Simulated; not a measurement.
**LiCu: forces and stress**

System: LiCu in a generated model structure, strained or displaced out of its symmetry, 2 atoms, 22.23 Å³ an atom.

```
Cu Li
1.0
     3.97611   -0.28049   -0.39993
     1.94085   -3.10680    1.28910
     1.49178   -2.72895   -2.60338
Cu Li
1 1
Direct
  0.27537 0.00881 0.39635
  0.50085 0.40663 0.56612
```

DFT with all electrons, LAPW (development build of 0.2); PBE, scalar-relativistic, point nuclei, basis target 0.25 meV an atom. Sampling: 2×2×2 (shift 0.5, 0.5, 0.5) k-points, Fermi–Dirac smearing of 0.15 eV. No spin polarisation. This is a sparse mesh, and the values belong to it. Atoms are numbered as listed.

Question: What forces and stress does this run give?

Answer: 
Forces in eV/Å:
```
Cu1 -0.183 -1.842  2.183
Li2  0.183  1.842 -2.183
```

Pressure 3.48 GPa; stress xx yy zz yz xz xy (GPa, compression positive): -5.69 6.80 9.34 -12.21 1.13 5.08.

The PBE single point behind this (2 atoms in its input) took 3 s on one thread (processor not recorded). The command was `dft run in.yaml --backend cpu --pin off --plain --threads 1 --events-out e.ndjson --runs-dir o`. The host was shared with other jobs.
